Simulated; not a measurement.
Pb (fcc, Cu type)

```yaml
crystal:
  lattice:
    - [0.00000, 2.51722, 2.51722]
    - [2.51722, 0.00000, 2.51722]
    - [2.51722, 2.51722, 0.00000]
  atoms:
    - { symbol: Pb, position: [0.00000, 0.00000, 0.00000] }
```

Trigonal deformation path: ratio = (stretch along [111]) / (stretch normal to [111]), with the cubic cell at 1. The volume and the fractional atomic positions are held.

Calculation: PBE (plane waves to 420 eV, PAW, scalar-relativistic). E is the zero-smearing estimate. Meshes differ from point to point; differences under 0.01 eV/atom mean nothing. k meshes: 15×15×15, 16×16×16, 17×17×17. Pb was relaxed with its symmetry unable to fall. Spin-orbit coupling is left out, though Pb is heavy. The relaxed volume of Pb is well above the measured one; the method has no dispersion term.

### Question
Write the structure that the purely geometric deformation gives at the ratio 1/2, at the volume of the starting cell, in its own conventional setting.

### Answer
```cif
data_Pb
_chemical_formula_sum 'Pb1'
_space_group_name_H-M_alt 'Pm-3m'
_space_group_IT_number 221
_space_group_name_Hall '-P 4 2 3'
_cell_length_a 3.17150
_cell_length_b 3.17150
_cell_length_c 3.17150
_cell_angle_alpha 90.000
_cell_angle_beta 90.000
_cell_angle_gamma 90.000
loop_
_atom_site_label
_atom_site_type_symbol
_atom_site_symmetry_multiplicity
_atom_site_Wyckoff_symbol
_atom_site_fract_x
_atom_site_fract_y
_atom_site_fract_z
_atom_site_occupancy
Pb1 Pb 1 a 0.00000 0.00000 0.00000 1
```

### Question
How far does the structure at ratio 1/2 lie above (+) or below (−) the one at ratio 1?

### Answer
0.22 eV/atom.

(Under strain, the slope of the energy per volume gives the stress and its curvature an elastic modulus.)
